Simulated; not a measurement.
SrO (rock salt, Fm-3m) under volume change, HSE06 in a plane-wave PAW code, scaled uniformly.

```
V (Å³/atom)  E − E(relaxed) (meV/atom)  P (GPa)
-----------  -------------------------  -------
15.569                            47.5    10.78
16.082                               ?        ?
16.595                             4.7     3.03
17.108                             0.0     0.01
17.622                               ?        ?
18.135                            16.0    -4.73
18.648                            34.2    -6.58
```

Q: Complete the blanks.

A: 
- 16.082, E − E(relaxed) (meV/atom): 19.9
- 16.082, P (GPa): 6.58
- 17.622, E − E(relaxed) (meV/atom): 4.2
- 17.622, P (GPa): -2.55

Q: What does a third-order Birch–Murnaghan fit give for V₀, B₀ and B′?

A: V₀ = 17.11 Å³/atom, B₀ = 92.5 GPa, B′ = 4.5.

The HSE06 relaxation kept the symmetry of its start.

Potentials: the later of the program's two PAW sets.
